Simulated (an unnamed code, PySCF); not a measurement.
H4OSi (SMILES O[SiH3]): properties at several levels of theory

```csv
quantity,value,level,conditions
highest occupied level,-10.23 eV,"CAM-B3LYP/def2-TZVPD, PySCF",[1]
highest occupied level,-12.47 eV,"HF/def2-TZVPD, PySCF",[1]
orbital gap,10.61 eV,"CAM-B3LYP/def2-TZVPD, PySCF",[1]
orbital gap,14.03 eV,"HF/def2-TZVPD, PySCF",[1]
atomisation energy,462.6 kcal/mol,"CCSD(T)/CBS(cc-pV(Q+d)Z,cc-pV(5+d)Z) + [CCSDT(Q) - CCSD(T)]/cc-pV(T+d)Z + core + X2C, the unnamed code",[2]
atomisation energy De,1939.4 kJ/mol,"CCSD(T)/CBS(cc-pV(Q+d)Z,cc-pV(5+d)Z), the unnamed code",[3]
vertical ionisation energy (to the doublet),11.79 eV,"CCSD(T)/CBS(aug-cc-pV(T+d)Z,aug-cc-pV(Q+d)Z), the unnamed code",[3]
```

[1] gas phase, geometry B3LYP-D3(BJ)/def2-TZVP. [2] electronic, to ground-state atoms. No spin-orbit coupling. [3] geometry B3LYP-D3(BJ)/def2-TZVP (unnamed code). Frozen core, no spin-orbit coupling.

Levels differ between rows, so values are not all on one footing.
